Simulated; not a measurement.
LaGe2Ru2:
```
LaGe2Ru2
1.0
   -2.16272     2.16272     5.09651
    2.16272    -2.16272     5.09651
    2.16272     2.16272    -5.09651
La Ge Ru
1 2 2
Direct
  0.00000   0.00000   0.00000
  0.63576   0.63576   0.00000
  0.36424   0.36424   0.00000
  0.25000   0.75000   0.50000
  0.75000   0.25000   0.50000
```

Relaxed with PBE. Special points in fractions of this cell's reciprocal vectors: Γ (0.000, 0.000, 0.000); X (0.000, 0.000, 0.500); P (0.250, 0.250, 0.250); N (0.000, 0.500, 0.000); M (0.500, 0.500, -0.500); S (0.295, 0.705, -0.295); S0 (-0.295, 0.295, 0.295); R (-0.090, 0.090, 0.500); G (0.500, 0.500, -0.090).

Task: List the band energies nearest the Fermi level at these points for DFT-PBE with PAW potentials.

Result: In eV from the Fermi level; about four levels below and three above (degenerate sets whole), none deeper than 8.9 eV; points with the same levels are listed once.

```json
[
 {"k": "Γ", "below": "-0.51 -0.51 -0.37 -0.20 -0.13", "above": "1.05 1.75 1.75"},
 {"k": "X", "below": "-1.46 -0.70 -0.55 -0.50", "above": "0.12 1.44 1.53"},
 {"k": "P", "below": "-0.53 -0.52 -0.29 -0.29", "above": "1.49 1.49 2.09"},
 {"k": "N", "below": "-1.54 -1.37 -0.81 -0.37", "above": "0.91 1.77 2.17"},
 {"k": "M", "below": "-2.19 -2.12 -2.12 -0.14", "above": "0.36 0.36 1.05"},
 {"k": "S", "below": "-1.55 -1.30 -1.27 -1.22", "above": "1.05 1.12 1.20"},
 {"k": "R", "below": "-1.87 -1.60 -1.17 -0.56", "above": "0.11 0.18 1.46"}
]
```

Space group I4/mmm. The workflow started from a Materials Project entry (that database holds measured and hypothetical structures alike); the Crystallography Open Database copy checked does not list it. Whether it is the stable phase at ambient conditions was not checked. The PBE relaxation kept the symmetry of its start; whether a distortion lowers the energy is not shown. The run is not spin-polarised. Spin–orbit coupling is left out wherever it is not named.

Potentials: the earlier of the program's two PAW sets.
